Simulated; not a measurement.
# Fermi surface of HfRh (Pm-3m)

```yaml
crystal:
  lattice:
    - [3.23218, 0.00000, 0.00000]
    - [0.00000, 3.23218, 0.00000]
    - [0.00000, 0.00000, 3.23218]
  atoms:
    - { symbol: Hf, position: [0.00000, 0.00000, 0.00000] }
    - { symbol: Rh, position: [0.50000, 0.50000, 0.50000] }
```

Conventional cell: a = 3.232 Å, b = 3.232 Å, c = 3.232 Å, α = 90.00°, β = 90.00°, γ = 90.00°. Hf (atom 1) has 8 Rh at 2.80 Å as nearest neighbours. Rh (atom 2) is surrounded by 8 Hf at 2.80 Å.

Level of theory, where no other is named: PBEsol, all-electron LAPW, scalar-relativistic. k mesh 10×10×10, fine mesh 16×16×16, Fermi-Dirac smearing of 0.050 eV, basis error target 1 meV/atom. The cell was relaxed by PAW under this functional.

Levels and slopes are solved on a 16×16×16 mesh, and each state is taken as quadratic over its cell.

(1) What is the density of states at the Fermi level, and which bare Sommerfeld coefficient follows?

(2) What Drude plasma energy and σ/τ do the band velocities give?

(3) Which bands cross the Fermi level, and what do they carry?

(4) Map the plane k₃ = 0 of the mesh: how many bands lie under the Fermi level at each point, counted from the least on the plane?

(5) On PAW files the program sums the optical response inside the mesh cells, interband lines and its own Drude term. Where does ε₁ rise through zero (a sharp plasmon if ε₂ is small there), and how much light is reflected?

(6) What does PAW give for the same cell?

## Answers

(1) N(E_F) = 0.883 states/eV/atom (both spins), so γ = (π²/3) k_B² N(E_F) = 2.08 mJ/(mol-atom K²) without electron-phonon or spin-fluctuation enhancement.

(2) (ħω_p,α)² = (e²/ε₀VN_k) Σ_nkσ (∂E/∂k_α)² δ(E − E_F) gives ħω_p = (7.11, 7.11, 7.11) eV along x, y, z, and σ/τ = ε₀ω_p² = 10.3×10²⁰ Ω⁻¹m⁻¹s⁻¹ along x. Weighted by the density of states, the mean Fermi speed is 0.586×10⁶ m/s; the surface has an area of 25 Å⁻² for each spin direction.

(3) 

```
band  filled part  N (states/eV/cell)  speed (10⁶ m/s)  5th to 95th percentile  area (Å⁻²)        filling
   1         0.41                1.09            0.665            0.45 to 0.86        17.5  partly filled
   2         0.09               0.677            0.458            0.21 to 0.71         7.5   nearly empty
```

(4) k₁ runs to the right and k₂ upwards, each from −½ to ½ with 0 in the middle (the axes needn't be at right angles):
```
0001112111211100
1000001111100000
1100000111000001
1100000000000001
1100000000000001
2210000000000012
2111000000000111
1111000000000111
2111000000000111
2210000000000012
1100000000000001
1100000000000001
1100000111000001
1000001111100000
0001112111211100
0011112212211110
```

(5) 

| Item | Value |
| --- | --- |
| Fine mesh | 16, 16, 16 |
| Window top | 20 eV |
| Line width | 0.15 eV |
| Drude damping | 0.05 eV |
| ε₁ rises through zero at x | 2.16, 11.91, 15.25, 16.71, 19.59 eV |
| ε₂ there x | 6.36, 1.67, 1.14, 1.68, 0.78 |
| Plasma energy (x, y, z) | 7.051, 7.051, 7.051 eV |
| Reflectivity at 1 eV, x-polarised | 0.8869 |
| Reflectivity at 2 eV, x-polarised | 0.5012 |
| Reflectivity at 3 eV, x-polarised | 0.3669 |

The plasma energy here is the program's own sum at the run's smearing; it differs from the value above by up to 1 %, through mesh and smearing.

(6) N(E_F) = 0.882 states/eV/atom and ħω_p,x = 7.11 eV.

Known limits: no spin-orbit coupling on heavy atoms; these sums move with the mesh, by several per cent and more for small sheets; frozen-core PAW files fitted under PBE, their cores solved anew for the functional of the run.

Of two timed runs behind this (PBEsol band structure; inputs of 2 atoms), the shorter took 1.9 min of wall time and the longer 2.7 min, on one thread of Arm Neoverse V2. Launch command: `dft run input.yaml --threads 1 --pin off --max-ram 3072MiB --backend cpu --events-out ev --progress --plain --runs-dir out`. The hosts were shared, and the program was a development build.
